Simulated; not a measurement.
BaInHO$_{2}$:
```cif
data_HBaInO2
_chemical_formula_sum 'Ba1 In1 O2 H1'
_space_group_name_H-M_alt 'P4/mmm'
_space_group_IT_number 123
_space_group_name_Hall '-P 4 2'
_cell_length_a 4.28398
_cell_length_b 4.28398
_cell_length_c 3.88065
_cell_angle_alpha 90.000
_cell_angle_beta 90.000
_cell_angle_gamma 90.000
loop_
_atom_site_label
_atom_site_type_symbol
_atom_site_symmetry_multiplicity
_atom_site_Wyckoff_symbol
_atom_site_fract_x
_atom_site_fract_y
_atom_site_fract_z
_atom_site_occupancy
Ba1 Ba 1 d 0.50000 0.50000 0.50000 1
In1 In 1 a 0.00000 0.00000 0.00000 1
O1 O 2 f 0.00000 0.50000 0.00000 1
H1 H 1 b 0.00000 0.00000 0.50000 1
```

Relaxed with PBEsol. PBEsol (plane waves, PAW) gives a gap of 0.71 eV.

**Question.** What gap does HSE06 give on the same cell (PAW)?

**Answer.** 2.09 eV, 1.38 eV more. The hybrid was solved on a coarser mesh and at special points; the gap given is the minimum over both.

```tsv
k	v1 PBEsol	c1 PBEsol	v1 HSE06	c1 HSE06
Γ	-0.77	3.82	-1.04	5.21
Z	-0.49	0.71	-0.65	2.09
M	-0.04	4.97	(withheld)	(withheld)
A	-0.04	5.15	(withheld)	(withheld)
R	-0.69	4.24	(withheld)	(withheld)
X	0.00	3.16	(withheld)	(withheld)
```

**Question.** Top valence (v1) and lowest conduction level (c1) in eV from each method's valence maximum (which need not be a listed point): supply the withheld HSE06 values.

**Answer.** 
- R, v1 HSE06: -0.92
- R, c1 HSE06: 5.68
- A, v1 HSE06: -0.03
- A, c1 HSE06: 6.59
- X, v1 HSE06: 0.00
- X, c1 HSE06: 4.47
- M, v1 HSE06: -0.04
- M, c1 HSE06: 6.43

Cost on shared cores: the PBEsol run (SCF on a 7×7×7 mesh, then bands and DOS) very roughly 28 core-seconds, the HSE06 run (SCF on 4×4×4, then a few points) around 100 core-seconds (rough); the tasks are unlike.

The start of the workflow was typed in or built on a structure type; neither database checked (COD, Materials Project) lists it. Its standing as an ambient phase is unchecked. The cell was relaxed with PBEsol under the symmetry of its start. At this level the phase is dynamically unstable (imaginary phonons). Scalar-relativistic: spin–orbit coupling is off unless named, which matters more the heavier the elements.

Potentials: the earlier of the program's two PAW sets. The files were generated under PBE; for other functionals the program regenerates the frozen cores, and for LDA and PBEsol the local potential too.
